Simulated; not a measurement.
PbO₂ (rutile, P4_2/mnm) under volume change, the unnamed program at the HSE06 level (PAW), shape and atoms relaxed at each volume.

```
V (Å³/atom)  E − E(relaxed) (meV/atom)  P (GPa)  gap on the k-mesh (eV)
-----------  -------------------------  -------  ----------------------
12.615                            62.1    17.69                    0.63
13.030                            25.6    10.60                    0.45
13.446                               …        …                       …
13.862                             0.0    -0.01                    0.28
14.278                               …        …                       …
```

Q: Complete the blanks.

A: 
- 14.278, E − E(relaxed) (meV/atom): 5.2
- 14.278, P (GPa): -3.80
- 14.278, gap on the k-mesh (eV): 0.28
- 13.446, E − E(relaxed) (meV/atom): 6.0
- 13.446, P (GPa): 4.75
- 13.446, gap on the k-mesh (eV): 0.33

Q: What does a third-order Birch–Murnaghan fit give for V₀, B₀ and B′?

A: V₀ = 13.86 Å³/atom, B₀ = 142 GPa, B′ = 5.9.

The cell was relaxed with HSE06 under the symmetry of its start. Scalar-relativistic: spin–orbit coupling is off unless named, which matters more the heavier the elements.

Potentials: the later of the program's two PAW sets.
